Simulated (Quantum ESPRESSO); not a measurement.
```
CELL_PARAMETERS angstrom
      6.14945     0.00000     0.00000
      0.00000     6.14945     0.00000
      0.00000     0.00000     4.41368
ATOMIC_POSITIONS crystal
  H  0.36244 0.50000 0.13469
  H  0.00000 0.86244 0.13469
  H  0.63756 0.50000 0.13469
  H  0.00000 0.13756 0.13469
  H  0.86244 0.00000 0.86531
  H  0.50000 0.63756 0.86531
  H  0.13756 0.00000 0.86531
  H  0.50000 0.36244 0.86531
  I  0.00000 0.50000 0.46053
  I  0.50000 0.00000 0.53947
  N  0.50000 0.50000 0.00000
  N  0.00000 0.00000 0.00000
```
The cell was made here from a computed Materials Project entry: I9 and its equivalents moved by 0.04 Å along (0.00, 0.00, 1.00), space group kept. The parent is H4IN in P4/nmm; whether this form has been observed was not checked. Stability against distortions was not tested.

A lattice sum over point charges, one formal value an element (H +1, I -1, N -3), with no Sternheimer factor, costs far less than a self-consistent run. Taken along the main axis of each site's self-consistent tensor, it gives:

| site | V along that axis, point charges (a.u.) |
|---|---|
| H (atoms 1, 2, 3, 4, 5, 6, …) | -0.722 |
| I (atoms 9, 10) | -0.002 |

### Question
How do the values of the PAW reconstruction of the field gradient on a scalar-relativistic PBE ground state (a modified build of Quantum ESPRESSO, JTH datasets) compare?

### Answer
| site | Vzz, PAW (a.u.) | PAW over point charges |
|---|---|---|
| H | 0.294 | -0.4 |
| I | -0.181 | – |
Along that axis the sign differs on H.  Cores are frozen. Against all-electron runs on small test molecules, this scheme's |Vzz| missed by −3 to +1 % on H. I had no test against all-electron runs. Spin–orbit coupling is left out, a limit on I.
